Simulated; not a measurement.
## In2Se3 and its competing phases

Computed with an electronic-structure code, DFT PBE, scalar-relativistic, plane waves, PAW. All cells share a 420 eV cutoff and Γ-centred k meshes spaced at most about 0.3 Å⁻¹ (about 0.25 or finer for metals, 2π included). No spin polarisation.

Formation energies are uncorrected and refer to the elements' standard structures at the same level.

Temperature and zero-point effects are left out. The reference form of Se is held partly by dispersion forces, which this level lacks.

The competitors are the elements and 5 reference phases of this chemical system (from databases or known types: In2Se3, In3Se, In6Se7, InSe, InSe2), relaxed at the same level; some compounds that the Crystallography Open Database lists (In9Se14) aren't among them, so the margin is a lower bound.

The candidate was reached from: random cell.

```
CELL_PARAMETERS angstrom
-2.73666 2.73666 4.55040
2.73666 -2.73666 4.55040
2.73666 2.73666 -4.55040
ATOMIC_POSITIONS crystal
In 0.32514 0.32514 0.00000
In 0.67487 0.67487 0.00000
Se 0.50000 0.00000 0.50000
Se 0.00000 0.50000 0.50000
Se 0.00000 0.00000 0.00000
```

Problem. Is it stable, and against what?

Solution. Not the lowest form: another structure of the same formula lies lower. Its formation energy is -0.112 eV/atom. The lowest competing phase at this composition is this:

| phase | space group | source | share of atoms | ΔE_f (eV/atom) |
| --- | --- | --- | --- | --- |
| In2Se3 | P6_1 (No. 169) | Materials Project | 1.0000 | -0.531 |

The candidate lies 0.42 eV/atom above this phase. Its margin to the true hull is at least that. The candidate matches no cell in the subsets of the Crystallography Open Database and the Materials Project at hand. A phase this far over the hull is unlikely to be made.
